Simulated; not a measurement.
# Is this Sn3SbSe stable against decomposition?

Theory: DFT PBE, scalar-relativistic, plane waves, PAW. Settings: cutoff 420 eV, Γ-centred meshes spaced at most about 0.3 Å⁻¹, and about 0.25 Å⁻¹ or finer for metals (2π included), Gaussian smearing. No spin polarisation.

Energies over the elements count from the elements' standard structures at the same level, with no fitted energy shifts. The references include grey tin.

These are static total energies at zero pressure. Weakly bound directions are ill-defined at this level, which has no dispersion term (SnSe Pnma). These runs have no spin–orbit coupling, which can matter for Sb. The reference form of Se is held partly by dispersion forces, which this level lacks.

The competitors are the elements and 6 reference phases of this chemical system (from databases or known types: Sb2Se3, SbSe, Sn3Sb, SnSb, SnSe, SnSe2), relaxed at the same level; other known phases may be missing.

The candidate was reached from: AgBrO3 type (R3m).

```cif
data_structure
_symmetry_space_group_name_H-M 'R3m:H'
_symmetry_Int_Tables_number 160
_cell_length_a 6.8527
_cell_length_b 6.8527
_cell_length_c 13.4310
_cell_angle_alpha 90.000
_cell_angle_beta 90.000
_cell_angle_gamma 120.000
_cell_volume 546.22
loop_
_atom_site_label
_atom_site_type_symbol
_atom_site_symmetry_multiplicity
_atom_site_Wyckoff_symbol
_atom_site_fract_x
_atom_site_fract_y
_atom_site_fract_z
_atom_site_occupancy
Sn1 Sn 9 b 0.02237 0.51119 0.06859 1
Sb1 Sb 3 a 0.33333 0.66667 0.55483 1
Se1 Se 3 a 0.33333 0.66667 0.25748 1
```

Question: Is it stable, and against what?

Answer: Not stable. Its formation energy is 0.117 eV/atom. The lowest competing mixture at this composition is this:

```csv
phase,space group,source,share of atoms,ΔE_f (eV/atom)
Sn,-,element,0.4000,0.000
Sb,-,element,0.2000,-0.0015
SnSe,Pnma (No. 62),Materials Project,0.4000,-0.438
```

The lowest database cell of Sb (-0.0015) lies slightly below the reference, hence the non-zero entry.

The mixture lies at -0.176 eV/atom, and the candidate lies 0.29 eV/atom above it. The candidate matches no cell in the subsets of the Crystallography Open Database and the Materials Project at hand. A phase this far over the hull is unlikely to be made.
